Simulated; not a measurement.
CaTiO3 (cubic perovskite)

```
CaTiO3
1.0
    3.88239     0.00000     0.00000
    0.00000     3.88239     0.00000
    0.00000     0.00000     3.88239
Ca Ti O
1 1 3
Direct
  0.00000   0.00000   0.00000
  0.50000   0.50000   0.50000
  0.00000   0.50000   0.50000
  0.50000   0.50000   0.00000
  0.50000   0.00000   0.50000
```

In this cell atom 5 (O, nearest neighbour Ti at 1.941 Å; its periodic images, 3.9 Å or more away, move with it) is moved by s along Cartesian z, unit vector (0.000, 0.000, 1.000); all other atoms and the cell stay fixed.

Level of theory: PBE (plane waves to 420 eV, PAW, scalar-relativistic). k mesh 7×7×7 (Γ-centred), Fermi-Dirac smearing 0.05 eV. The energy includes the smearing's −TS. CaTiO3 is run without spin polarisation. CaTiO3 was relaxed with its symmetry unable to fall. The PAW data are the program's earlier set. This is a high-temperature form of CaTiO3. The zero of ΔE is the undisplaced structure.

```csv
s (Å),ΔE (meV/cell)
-0.390,240.4
-0.312,147.2
-0.234,79.4
-0.156,withheld
-0.078,8.3
0.000,0.0
0.078,8.3
0.156,withheld
0.234,79.4
0.312,147.2
0.390,240.4
```

**Question.** Fit an even polynomial form (powers 2, 4, 6) to the given rows and predict ΔE at s = -0.156.

**Answer.** Least squares on the 9 given rows: ΔE = (1358)·s² + (1801)·s⁴ + (-2218)·s⁶, in meV/cell with s in Å; root-mean-square residual 0.02 meV/cell. At -0.156 the fit gives 34.1 meV/cell; the calculation gives 34.0 meV/cell, so the interpolation is off by 0.1 (+0.3 %). The quadratic term alone would give 33.0 meV/cell.

(A displaced cell: forces are minus the slopes of the energy, force constants its curvatures, and phonons follow from these.)
